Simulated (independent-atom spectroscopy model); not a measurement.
**X-ray reflectivity of WS₂ / Ta / Si**

Simulated: specular X-ray reflectivity by Parratt recursion with Névot-Croce roughness and Henke factors; no beam divergence or background; θ is the grazing angle of incidence, not 2θ. Photon energy 8047.8 eV; layers from the top.

| layer | density (g/cm³) | thickness (nm) | roughness of its top (nm) |
| --- | --- | --- | --- |
| WS₂ | 6.73 | 21.1 | 0.39 |
| Ta | 16.5 | 16 | 0.46 |
| Si | 2.33 | substrate | 0.76 |

(θ (°), log₁₀ R): (0.080, -0.01), (0.110, -0.02), (0.140, -0.03), (0.170, -0.03), (0.200, -0.04), (0.230, -0.05), (0.260, -0.07), (0.290, -0.09), (0.320, -0.14), (0.350, -0.30), (0.380, -2.30), (0.410, -0.39), (0.440, -0.38), (0.470, -0.71), (0.500, -0.71), (0.530, -0.65), (0.560, -1.18), (0.590, -1.55), (0.620, -1.75), (0.650, -1.63), (0.680, -1.38), (0.710, -1.65), (0.740, -2.38), (0.770, -2.20), (0.800, -2.40), (0.830, -2.53), (0.860, -1.98), (0.890, -1.93), (0.920, -2.35), (0.950, -3.34), (0.980, -3.12), (1.010, -3.59), (1.040, -3.17), (1.070, -2.48), (1.100, -2.38), (1.130, -2.69), (1.160, -3.71), (1.190, -4.18), (1.220, -3.93), (1.250, -3.91)

The reflectivity stays below one half from 0.38° on. Away from its ends the grid shows 8 minima deeper than 0.02 in log₁₀ R, and log₁₀ R is -3.9 at 1.25°. Above the critical angle this step would barely resolve the fastest fringes.
